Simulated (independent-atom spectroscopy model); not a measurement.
Simulated microprobe data: single-scattering Monte Carlo (8000 tracks, Dirac elastic cross sections, Joy-Luo stopping), k-ratios against notional pure-element standards, absorption on the way out, no fluorescence or Coster-Kronig feeding. H to Be give no line.

Q: At 15 keV and take-off angle 40° a compound of density 7.765 g/cm³ gives the k-ratios Eu Lα 0.424, Ag Lα 0.294, As Lα 0.127. It holds only these elements. What is its simplest formula?

A: The composition follows by iterating the matrix correction: EuAgAs, with mass fractions Eu 45.4 %, Ag 32.2 %, As 22.4 %. The matrix corrections, mass fraction over k-ratio, are Eu 1.07, Ag 1.10, As 1.76; the escaping fractions of the generated X-rays are Eu 0.94, Ag 0.79, As 0.39.

Run: 0.74 s of CPU time on 1 thread of Intel(R) Xeon(R) Processor @ 2.60GHz (shared host), peak memory 0.87 GiB. The time includes the standards where they had not yet been cached.
